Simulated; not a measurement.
The relaxed structure here is a generated cell of InAs: the first start was made by placing the elements on the sites of a structure type, and the end was not matched to a known phase here, so it may be hypothetical. Known forms of InAs include space group No. 216.

A relaxed structure of InAs. Space group P6₃/mmc (No. 194), NiAs type. The numbers are results of PBE (plane waves to 420 eV, PAW, scalar-relativistic), not measurements.

```xyz
4
Lattice="4.0252 0.0000 0.0000 -2.0126 3.4859 0.0000 0.0000 0.0000 6.8763" Properties=species:S:1:pos:R:3 pbc="T T T"
As     2.0126     1.1620     1.7191
As     0.0000     2.3239     5.1572
In     0.0000     0.0000     3.4381
In     0.0000     0.0000     0.0000
```

For InAs, the volume per atom is 24.12 Å³ and the band gap is no gap (metallic). The density of states at the Fermi level is about 0.42 states/eV/atom (0.05 eV Fermi–Dirac broadening, 13×13×7 k-mesh) and the shortest distances is As–In 2.89 Å; In–In 3.44 Å. The k-mesh is 13×13×7.

Band energies at high-symmetry points (eV from the Fermi level; labels of this space group; no spin-orbit coupling), from −5 eV up to 4.4 eV:

```csv
point,energies
Γ,-1.07 -0.48 -0.21 -0.21 0.34 0.34 2.06
M,-4.18 -3.63 -3.42 -2.03 0.18 1.16 1.88 2.16 3.33
K,-3.50 -2.74 -2.74 -2.71 -2.40 -2.40
A,-4.46 -4.46 0.09 0.09 0.09 0.09 1.73 1.73
L,-1.67 -1.67 -1.22 -1.22 -0.10 -0.10 3.72 3.72
H,-3.83 -3.83 -0.26 -0.26 1.04 1.04 2.31 2.31
```

No spin polarisation in the result.

The run could not lose the symmetry of its start: the end is stationary, and may be a saddle point rather than a minimum.
